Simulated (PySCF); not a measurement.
HF2S+ (SMILES F[SH+]F): properties at several levels of theory

**Molecular properties.** Highest occupied level: -17.66 eV (B3LYP/def2-TZVPD, PySCF) [1]. Highest occupied level: -19.31 eV (CAM-B3LYP/def2-TZVPD, PySCF) [2]. Highest occupied level: -16.18 eV (PBE/def2-TZVPD, PySCF) [2]. Mean static polarisability: 19.5 bohr³ (B3LYP/def2-TZVPD, PySCF) [1]. Mean static polarisability: 19.2 bohr³ (CAM-B3LYP/def2-TZVPD, PySCF) [2]. Mean static polarisability: 19.8 bohr³ (PBE/def2-TZVPD, PySCF) [2]. Orbital gap: 8.05 eV (B3LYP/def2-TZVPD, PySCF) [1]. Orbital gap: 11.30 eV (CAM-B3LYP/def2-TZVPD, PySCF) [2]. Orbital gap: 5.82 eV (PBE/def2-TZVPD, PySCF) [2].

[1] gas phase, geometry TPSSh-D3(BJ)/def2-TZVP. [2] gas phase, geometry PBE0-D3(BJ)/def2-TZVP.

Each value carries the errors of the level beside it; levels differ from row to row.
